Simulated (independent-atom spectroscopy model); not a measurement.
## Cu₃AsS₃: X-ray fluorescence

Material: Cu₃AsS₃, density 4.856 g/cm³ (from a DFT-relaxed cell). Calculated with the Sherman equation for a thick sample under monochromatic light: primary fluorescence only, ideal detector. Only a fixed set of main lines is modelled (Kα, Kβ; from Sc Lℓ, Lη, Lα, Lβ1-4,6,15, Lγ1-3; from Gd Mα and Mβ, which are rough), and Siegbahn partners within 80 eV are merged at their weighted mean. Lines under 1 keV or 0.3 % are left out.

Input settings:

```yaml
task: "xrf"
elements: ["Cu", "As", "S"]
counts: [3, 1, 3]
density: 4.856   # g/cm^3
photon_energy: 20.216   # keV
incidence_angle: 45   # deg
take_off_angle: 45   # deg
```

Conditions: 20.216 keV photons, incidence 45°, take-off 45° from the surface.

```tsv
energy (keV)	assignment	relative intensity	depth (μm)
8.041	Cu Kα1,2	100.0	15
8.905	Cu Kβ1,3	16.2	18
10.532	As Kα1,2	42.7	9.9
11.724	As Kβ1,3	7.8	12
```

The depth is the 1/e sampling depth of each line in this geometry.

No peak is listed for S: its lines are not excited, lie outside the range or fall under the cut.
